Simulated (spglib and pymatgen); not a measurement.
A powder of Si is hexagonal.

Simulated powder pattern, Cu Kα, λ = 1.54184 Å (kinematic, ideal powder, no thermal factors, no anomalous dispersion; the 18 strongest lines at most, above 1 %, up to 2θ = 90°):

```
2θ (°)  I/Imax (%)
------  ----------
26.87          100
28.18           58
30.41           63
39.33           33
47.46           75
51.30           77
55.38           12
56.11           45
57.42          9.4
63.28          7.8
72.46           27
75.86          9.4
77.61          7.9
81.31           20
82.78          7.4
88.38           13
```

What lattice and cell parameters give these lines?

Centring P, a = 3.831 Å, b = 3.831 Å, c = 6.333 Å, α = 90.00°, β = 90.00°, γ = 120.00°. Lines: 26.87° (1 0 -1 0), 28.18° (0002), 30.41° (1 0 -1 1), 39.33° (1 0 -1 2), 47.46° (1 1 -2 0), 51.30° (1 0 -1 3), 55.38° (2 0 -2 0), 56.11° (1 1 -2 2), 57.42° (2 0 -2 1), 63.28° (2 0 -2 2), 72.46° (2 0 -2 3), 75.86° (2 1 -3 0), 77.61° (2 1 -3 1), 81.31° (1 0 -1 5), 82.78° (2 1 -3 2), 88.38° (3 0 -3 0). The structure behind the pattern has space group P6₃/mmc (No. 194); the lines alone need not fix it.

Structure: Materials Project mp-165, relaxed with DFT. Analysis: spglib and pymatgen, 0.01 Å.
